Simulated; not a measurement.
The cell whose phonons are given is a generated cell of CsSnI3: the first start was made by placing the elements on the sites of a structure type, and the end was not matched to a known phase here, so it may be hypothetical. Known forms of CsSnI3 include space group No. 62, 221.

Phonons of a relaxed structure of CsSnI3 by density-functional perturbation theory (low response-accuracy setting, no LO–TO term) at the zone centre. All values below come from PBEsol (plane waves to 420 eV, PAW, scalar-relativistic). Γ-centred k-mesh 4×4×4, Fermi–Dirac smearing 0.05 eV. The values are rounded to 5 cm⁻¹; in metals and narrow-gap cells they move by 10 % and more with mesh and smearing.

```
CELL_PARAMETERS angstrom
      4.36198     2.51839     6.91152
     -4.36198     2.51839     6.91152
      0.00000    -5.03678     6.91152
ATOMIC_POSITIONS crystal
  Cs 0.25000 0.25000 0.25000
  Cs 0.75000 0.75000 0.75000
  Sn 0.00000 0.00000 0.00000
  Sn 0.50000 0.50000 0.50000
  I  0.69510 0.80490 0.25000
  I  0.25000 0.69510 0.80490
  I  0.80490 0.25000 0.69510
  I  0.30490 0.19510 0.75000
  I  0.75000 0.30490 0.19510
  I  0.19510 0.75000 0.30490
```

Space group R-3c (No. 167).

Task: Is this structure dynamically stable at those wavevectors?

Result: The softest mode is slightly imaginary, 11i cm⁻¹, within the 15i cm⁻¹ that we allow for numerical noise: the structure is at the edge of an instability, and these data cannot settle on which side. Other wavevectors were not sampled.

Task: Give the phonon wavenumbers.

Result: 
```tsv
q	wavenumbers (cm⁻¹; i marks imaginary)
Γ	10i (×2), 0 (×3), 10, 15, 20 (×2), 30 (×3), 35 (×3), 40 (×2), 45 (×2), 55 (×2), 65 (×3), 105 (×2), 110, 115 (×3)
```

No spin polarisation in the result.
